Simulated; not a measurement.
## Computed properties of V₂O₃

V2O3:
```
CELL_PARAMETERS angstrom
      2.42624     1.40079     4.77200
     -2.42624     1.40079     4.77200
      0.00000    -2.80158     4.77200
ATOMIC_POSITIONS crystal
  O  0.07432 0.42568 0.75000
  O  0.75000 0.07432 0.42568
  O  0.42568 0.75000 0.07432
  O  0.92568 0.57432 0.25000
  O  0.25000 0.92568 0.57432
  O  0.57432 0.25000 0.92568
  V  0.84034 0.84034 0.84034
  V  0.65966 0.65966 0.65966
  V  0.15966 0.15966 0.15966
  V  0.34034 0.34034 0.34034
```
The run is spin-polarised; directions of the spins, atom by atom: 0 0 0 0 0 0 ↑ ↑ ↑ ↑.

Space group R-3c (No. 167), corundum; conventional cell a = 4.8525 Å, b = 4.8525 Å, c = 14.3160 Å, α = 90.00°, β = 90.00°, γ = 120.00°.

Method: PBE (plane waves, PAW). The cell and atoms are relaxed at this level. Other levels are named where they apply.

### Cell and energy

- Volume per atom: 9.73 Å³
- Density: 5.12 g/cm³
- Formation energy from the elements (no fitted shifts): -2.25 eV/atom

### Electronic structure

* **Electronic character**: metallic (no gap)
* **Density of states at the Fermi level**: 0.17 states/eV per atom (mean over ±0.08 eV)

### Magnetism

* **Magnetic order**: ferromagnetic
* **Net moment**: 0.45 μB per atom

### Mechanics

Bulk modulus (Birch–Murnaghan fit): 225 GPa
Pressure derivative B′: 4.5

Symmetry was held in the PBE relaxation. Spin order of the final state: ferromagnetic, chosen from 5 collinear starts compared on coarse meshes (ties went to the first, and starts can fall back to one state), not a proven ground state. No Hubbard U is applied. The compound may be a true metal, but semilocal functionals without U, or a wrong spin order, can also close a gap. The references are the lowest solids computed at this level, not always the standard phases (solids in place of the gases).

Potentials: the earlier of the program's two PAW sets.
